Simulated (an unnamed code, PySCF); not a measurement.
Task: A design asks for atomisation energy 550 to 740 kcal/mol (CCSD(T)/CBS(cc-pV(T+d)Z,cc-pV(Q+d)Z) + [CCSDT(Q) - CCSD(T)]/cc-pV(D+d)Z + core + X2C, the unnamed code); highest occupied level -11 to -7.6 eV (M06-2X/def2-TZVP, PySCF); orbital gap 8.3 to 12 eV (M06-2X/def2-TZVP, PySCF). Which of the computed substances qualify?

Result: This is not unique; one that fits is 

| substance | atomisation energy | highest occupied level | orbital gap | conditions |
|---|---|---|---|---|
| H4F2Si2 (SMILES F[SiH](F)[SiH3]) | 654.7 kcal/mol | -9.80 eV | 10.15 eV | electronic, to ground-state atoms. No spin-orbit coupling; gas phase, geometry TPSSh-D3(BJ)/def2-SVP |

Stability and synthesis are not judged here.
